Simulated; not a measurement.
# How far is this NiTeO4 from the hull?

These are results of DFT PBE, scalar-relativistic, plane waves, PAW, not measurements. Settings: cutoff 420 eV, Γ-centred meshes spaced at most about 0.3 Å⁻¹, and about 0.25 Å⁻¹ or finer for metals (2π included), Gaussian smearing. No spin polarisation.

The zero of energy is the elements' standard structures at the same level (O₂ as a molecule); no fitted shifts are applied.

All energies are static (0 K, no zero-point motion). No dispersion correction is applied, so the spacing and binding between layers, chains or molecules are poorly described (NiO2 R-3m). Spin–orbit coupling, which can matter for Te, is left out. In such compounds of Ni a zero gap at this level may well be an artefact, since no Hubbard U is applied. The reference form of Te is held partly by dispersion forces, which this level lacks.

The competitors are the elements and 18 reference phases of this chemical system (from databases or known types, among them Ni2Te3O8, Ni3O2, Ni3O4, Ni3Te, Ni3Te2, Ni3Te4, Ni3TeO6, Ni5O6), relaxed at the same level; some compounds that the Crystallography Open Database lists (NiTe2O5) aren't among them, so the margin is a lower bound.

The candidate was reached from: random cell.

```yaml
crystal:
  lattice:
    - [0.00000, 3.70991, 3.70991]
    - [3.70991, 0.00000, 3.70991]
    - [3.70991, 3.70991, 0.00000]
  atoms:
    - { symbol: Ni, position: [0.00000, 0.00000, 0.00000] }
    - { symbol: Te, position: [0.75000, 0.75000, 0.75000] }
    - { symbol: O, position: [0.60910, 0.13030, 0.13030] }
    - { symbol: O, position: [0.13030, 0.60910, 0.13030] }
    - { symbol: O, position: [0.13030, 0.13030, 0.60910] }
    - { symbol: O, position: [0.13030, 0.13030, 0.13030] }
```

The lowest competing mixture at this composition:

```csv
phase,space group,source,share of atoms,ΔE_f (eV/atom)
NiO2,R-3m (No. 166),COD,0.5000,-0.703
TeO2,P2_12_12_1 (No. 19),COD,0.5000,-0.977
```

Question: What are the hull's energy here, the candidate's formation energy and its margin?

Answer: The hull lies at -0.840 eV/atom, the weighted sum of the last column. The candidate has 0.670 eV/atom, which is at least 1.51 eV/atom above it. The candidate matches no cell in the subsets of the Crystallography Open Database and the Materials Project at hand. A phase this far over the hull is unlikely to be made.
